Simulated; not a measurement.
SiSnGeC:
```xyz
4
Lattice="1.8677 1.0783 6.1271 -1.8677 1.0783 6.1271 0.0000 -2.1566 6.1271" Properties=species:S:1:pos:R:3 pbc="T T T"
C      0.0000     0.0000     0.1611
Si     0.0000     0.0000     2.0497
Ge     0.0000     0.0000     9.0688
Sn     0.0000     0.0000    11.6968
```

Relaxed with r²SCAN. Special points in fractions of this cell's reciprocal vectors: Γ (0.000, 0.000, 0.000); T (0.500, 0.500, 0.500); H2 (0.813, 0.187, 0.500); H0 (0.500, -0.187, 0.187); L (0.500, 0.000, 0.000); S0 (0.344, -0.344, 0.000); S2 (0.656, 0.000, 0.344); F (0.500, 0.000, 0.500).

List the band energies nearest the Fermi level at these points for the unnamed program at the r²SCAN level (PAW).

In eV from the Fermi level; about four levels below and three above (degenerate sets whole), none deeper than 8.9 eV; points with the same levels are listed once.

| k | below | above |
|---|---|---|
| Γ | -2.49 -2.49 -1.38 -0.42 | 0.02 0.02 2.94 |
| T | -2.40 -2.40 -0.35 -0.35 | 0.67 2.58 3.88 3.88 |
| H2 | -5.39 -4.74 -3.84 -2.56 | 1.79 2.11 4.02 |
| L | -4.89 -4.29 -3.80 -2.17 | 1.17 2.40 3.64 |
| S0 | -5.52 -4.66 -3.96 -2.61 | 1.56 3.11 3.56 |
| F | -4.12 -4.07 -1.82 -1.58 | 0.34 0.94 1.56 |

Space group R3m. The start of the workflow was typed in or built on a structure type; neither database checked (COD, Materials Project) lists it. Its standing as an ambient phase is unchecked. The r²SCAN relaxation kept the symmetry of its start; whether a distortion lowers the energy is not shown. The volume moved by 22 % from the start of the relaxation. Its formation energy is positive at this level, so the cell may be metastable or incomplete. The Fermi level of a semimetal is unsure by some 0.05 eV on such meshes. Scalar-relativistic: spin–orbit coupling is off unless named, which matters more the heavier the elements.

Potentials: the earlier of the program's two PAW sets. The files were generated under PBE; for other functionals the program regenerates the frozen cores, and for LDA and PBEsol the local potential too.
